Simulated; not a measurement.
Two-dimensional Sb, first-principles data

Sb:
```xyz
6
Lattice="6.4612 0.0000 0.0000 0.0000 6.4612 0.0000 0.0000 0.0000 33.0000" Properties=species:S:1:pos:R:3 pbc="T T F"
Sb     0.0000     0.0000    16.5000
Sb     3.2306     3.2306    16.5000
Sb     1.0031     4.2337    18.0708
Sb     5.4581     2.2275    18.0708
Sb     2.2275     1.0031    14.9292
Sb     4.2337     5.4581    14.9292
```
The layer is periodic in x and y and isolated along z.

Method: r²SCAN+D4 (plane waves, PAW). Lattice and atoms are relaxed at this level; other levels are named.

**Structure**

| Quantity | Value |
|---|---|
| In-plane lattice | a = 6.461 Å |
| Distance between the outermost nuclei | 3.14 Å |

**Electronic structure**

| Property | Result |
|---|---|
| Electronic character | metallic |
| Work function | 4.03 eV |

Space group P-42_1m. The layer was typed in or built on a layer type; whether it exists free-standing was not checked. The r²SCAN+D4 relaxation kept the symmetry of its start; its stability against distortions is not shown here. Spin–orbit coupling is left out wherever it is not named.

Potentials: the later of the program's two PAW sets.
